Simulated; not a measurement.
Is this GaAs₄ stable against decomposition?

Theory: DFT PBE, scalar-relativistic, plane waves, PAW. All cells share a 420 eV cutoff and Γ-centred k meshes spaced at most about 0.3 Å⁻¹ (about 0.25 or finer for metals, 2π included). No spin polarisation.

The zero of energy is the elements' standard structures at the same level; no fitted shifts are applied.

Temperature and zero-point effects are left out. In GaAs4 Pm-3m an odd number of electrons in the primitive cell allows no gap without spin; a larger cell or a magnetic state could open one. The reference form of As is held partly by dispersion forces, which this level lacks.

The competitors are the elements and 2 reference phases of this chemical system (from databases or known types: Ga3As, GaAs), relaxed at the same level; other known phases may be missing.

The candidate was reached from: random cell.

```xyz
5
Lattice="5.0104 0.0000 0.0000 0.0000 5.0104 0.0000 0.0000 0.0000 5.0104" Properties=species:S:1:pos:R:3 pbc="T T T"
Ga    2.5052    2.5052    2.5052
As    2.5052    0.0000    0.0000
As    0.0000    2.5052    0.0000
As    0.0000    0.0000    2.5052
As    0.0000    0.0000    0.0000
```

Question: Where does it stand against these competitors?

Answer: Not stable. Its formation energy is 0.732 eV/atom. The lowest competing mixture at this composition is this:

```tsv
phase	space group	source	share of atoms	ΔE_f (eV/atom)
As	-	element	0.6000	-0.0010
GaAs	F-43m (No. 216)	COD	0.4000	-0.352
```

The lowest database cell of As (-0.0010) lies slightly below the reference, hence the non-zero entry.

The mixture lies at -0.141 eV/atom, and the candidate lies 0.87 eV/atom above it. The candidate matches no cell in the subsets of the Crystallography Open Database and the Materials Project at hand. The margin is far too high for a likely synthesis. It holds As–As bonds in all directions (shortest 2.51 Å).
